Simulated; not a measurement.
Data sheet: SrRuO3 (DFT)

SrRuO3:
```
CELL_PARAMETERS angstrom
      3.92269     0.00000     0.00000
      0.00000     3.92269     0.00000
      0.00000     0.00000     3.92269
ATOMIC_POSITIONS crystal
  Sr 0.50000 0.50000 0.50000
  Ru 0.00000 0.00000 0.00000
  O  0.50000 0.00000 0.00000
  O  0.00000 0.50000 0.00000
  O  0.00000 0.00000 0.50000
```
The run is spin-polarised; directions of the spins, atom by atom: 0 ↑ 0 0 0.

Space group Pm-3m (No. 221), cubic perovskite; conventional cell a = b = c = 3.9227 Å, α = β = γ = 90.00°.

Method: HSE06 in a plane-wave PAW code. The cell and atoms are relaxed at this level. Other levels are named where they apply.

Cell and energy:

| Item | Value |
|---|---|
| Volume per atom | 12.07 Å³ |
| Density | 6.51 g/cm³ |

Electronic structure:

| Item | Value |
|---|---|
| Electronic character | metallic (no gap) |

Magnetism:

| Property | Result |
|---|---|
| Magnetic order | ferromagnetic |
| Net moment | 0.43 μB per atom |

Mechanics:

| Property | Value |
|---|---|
| Bulk modulus (Birch–Murnaghan fit) | 187 GPa |
| Pressure derivative B′ | 5.6 |

Charges:

| Item | Result |
|---|---|
| Bader charges | Sr +1.65, Ru +1.90, O -1.19 e |

The workflow started from a Materials Project entry (that database holds measured and hypothetical structures alike); the Crystallography Open Database copy checked does not list it. COD files the formula under space group No. 62. Whether it is the stable phase at ambient conditions was not checked. The HSE06 relaxation kept the symmetry of its start; its stability against distortions is not shown here. Spin order of the final state: ferromagnetic, chosen from 4 collinear starts compared on coarse meshes with r²SCAN (ties went to the first, and starts can fall back to one state), not a proven ground state. Other orbital occupations within this spin state were not tried. The hybrid run found no gap, on a coarse k-mesh. Scalar-relativistic: spin–orbit coupling is off unless named, which matters more the heavier the elements.

Potentials: the earlier of the program's two PAW sets. The files were generated under PBE; for other functionals the program regenerates the frozen cores, and for LDA and PBEsol the local potential too.
